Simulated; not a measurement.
An input:

Input:
```yaml
crystal:
  lattice:
    - [1.5925779797, 0.9194753253, 7.4307755254]
    - [-1.5925779797, 0.9194753253, 7.4307755254]
    - [0.0, -1.8389506506, 7.4307755254]
  atoms:
    - { symbol: Mo, position: [0.0002160051, 0.0002160051, 0.0002160051] }
    - { symbol: S, position: [0.5967864435, 0.5967864435, 0.5967864435] }
    - { symbol: S, position: [0.7369775514, 0.7369775514, 0.7369775514] }
kpoints:
  mp_grid: { grid: [10, 10, 10] }
basis: { xc_grid: 2 }
hamiltonian:
  xc: pbe
  pseudopotentials: { paw: { folder: ./paw }, kind: paw }
scf:
  occupations: { method: gaussian, width: 0.01 }
relax:
  f_tol: 0.01
  max_steps: 60
  cell: { stress_tol: 0.008 }
output: { eigenvalues: true }
```

Problem. How many symmetry operations and irreducible k-points will the run report?

Solution. 6 operations, 116 of 1000 k-points.

Problem. With a cutoff of 420 eV, how many plane waves at Γ?

Solution. 1291.

It took about 40 core-seconds (a rough figure) on shared server cores. The starting cell was already relaxed, so the run needed only 2 relaxation steps.

Space group R3m. Symmetry was held in the PBE relaxation. No spin polarisation was allowed. A crystal of weakly bound layers computed without a dispersion correction: the cell and the soft elastic constants depend strongly on that.

Potentials: the earlier of the program's two PAW sets.

The program is a plane-wave DFT code.
